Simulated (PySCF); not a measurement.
F2OV+ (SMILES [O]=[V+]([F])[F]): properties at several levels of theory

```json
[
 {"quantity": "highest occupied level", "value": "-16.41 eV", "level": "PBE/def2-TZVPD, PySCF", "conditions": "[1]"},
 {"quantity": "highest occupied level", "value": "-16.84 eV", "level": "r2SCAN/def2-TZVPD, PySCF", "conditions": "[1]"},
 {"quantity": "mean static polarisability", "value": "27.3 bohr³", "level": "PBE/def2-TZVPD, PySCF", "conditions": "[1]"},
 {"quantity": "mean static polarisability", "value": "26.5 bohr³", "level": "r2SCAN/def2-TZVPD, PySCF", "conditions": "[1]"},
 {"quantity": "orbital gap", "value": "3.40 eV", "level": "PBE/def2-TZVPD, PySCF", "conditions": "[1]"},
 {"quantity": "orbital gap", "value": "3.84 eV", "level": "r2SCAN/def2-TZVPD, PySCF", "conditions": "[1]"}
]
```

[1] gas phase, geometry B3LYP-D3(BJ)/def2-SVP.

Each value carries the errors of the level beside it; levels differ from row to row.
